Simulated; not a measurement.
TiSi₂ (Cmcm), relaxed with PBE (plane waves, PAW): a = 3.546 Å, b = 13.563 Å, c = 3.579 Å, α = 90.00°, β = 90.00°, γ = 90.00°.

```
Quantity        Result
--------------  ------
ΔH_f (eV/atom)   -0.56
```

Q: The same phase is relaxed and computed with r²SCAN in the same code. What are the cell and these values now?

A: a = 3.527 Å, b = 13.514 Å, c = 3.565 Å, α = 90.00°, β = 90.00°, γ = 90.00°.

- ΔH_f (eV/atom): -0.55

All cells were relaxed under the symmetry of their starts (and spin orders); stability against distortions was not tested throughout. Rows with no word on spin ran without spin polarisation.

Potentials: the later of the program's two PAW sets.

The program is a plane-wave DFT code.

Formation energies count from the lowest solids of the elements computed at the same level, not from gases.
